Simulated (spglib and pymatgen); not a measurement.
**LaPd$_{3}$ in Pm-3m**

Space group Pm-3m (No. 221); a = b = c = 4.2027 Å, α = β = γ = 90.00°

```tsv
atom	site	symmetry	x	y	z
La	1a	m-3m	0.0000	0.0000	0.0000
Pd	3c	4/mm.m	0.0000	0.5000	0.5000
```

In a 2×2×2 supercell of the conventional cell, repeated periodically, the Pd atom at (0.0000, 0.5000, 0.5000) of the first cell is removed; no atom relaxes.

Problem. Which space group has the crystal after this change?

Solution. Tetragonal, point group 4/mmm (order 16, from 48), Pearson symbol tP31. Geometry alone; nothing is said of energy. Sites in one of the equivalent settings:

Space group P4/mmm (No. 123); a = 8.4053 Å, b = 8.4053 Å, c = 8.4053 Å, α = 90.00°, β = 90.00°, γ = 90.00°

```tsv
atom	site	symmetry	x	y	z
La	4j	m.2m	0.2500	0.2500	0.0000
La	4k	m.2m	0.2500	0.2500	0.5000
Pd	8s	.m.	0.0000	0.2500	0.2500
Pd	8t	.m.	0.2500	0.5000	0.2500
Pd	2f	mmm.	0.0000	0.5000	0.0000
Pd	1c	4/mmm	0.5000	0.5000	0.0000
Pd	1b	4/mmm	0.0000	0.0000	0.5000
Pd	2e	mmm.	0.0000	0.5000	0.5000
Pd	1d	4/mmm	0.5000	0.5000	0.5000
```

Coordinates from mp-674 of the Materials Project (computed, not measured). (spglib and pymatgen; tolerance 0.01 Å.)
